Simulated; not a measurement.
Starting cell, KNbO3 (cubic perovskite):

```
CELL_PARAMETERS angstrom
      3.99619     0.00000     0.00000
      0.00000     3.99619     0.00000
      0.00000     0.00000     3.99619
ATOMIC_POSITIONS crystal
  K  0.00000 0.00000 0.00000
  Nb 0.50000 0.50000 0.50000
  O  0.00000 0.50000 0.50000
  O  0.50000 0.50000 0.00000
  O  0.50000 0.00000 0.50000
```

Scan: atom 5 (O, nearest neighbour Nb at 1.998 Å; its periodic images, 4.0 Å or more away, move with it) is displaced along Cartesian x, direction (1.000, 0.000, 0.000) in Cartesian axes, by s. The other atoms stay.

Level of theory: r2SCAN (plane waves to 500 eV, PAW, scalar-relativistic). k mesh 7×7×7 (Γ-centred), Fermi-Dirac smearing 0.05 eV. The energy includes the smearing's −TS. KNbO3 is run without spin polarisation. KNbO3 was relaxed with its symmetry unable to fall. This is a high-temperature form of KNbO3. ΔE is measured from the undisplaced structure.

Problem. Estimate the ΔE (meV/cell) for s (Å) = -0.600, -0.240, -0.120, 0.120, 0.240, 0.360, 0.480, 0.600.

Solution. 
```json
[
 {"s (Å)": "-0.600", "ΔE (meV/cell)": "1025"},
 {"s (Å)": "-0.240", "ΔE (meV/cell)": "144"},
 {"s (Å)": "-0.120", "ΔE (meV/cell)": "34"},
 {"s (Å)": "0.120", "ΔE (meV/cell)": "34"},
 {"s (Å)": "0.240", "ΔE (meV/cell)": "144"},
 {"s (Å)": "0.360", "ΔE (meV/cell)": "340"},
 {"s (Å)": "0.480", "ΔE (meV/cell)": "631"},
 {"s (Å)": "0.600", "ΔE (meV/cell)": "1025"}
]
```

(For displaced atoms, the force is minus the slope of the energy, and its curvature is a force constant, which sets phonon frequencies.)
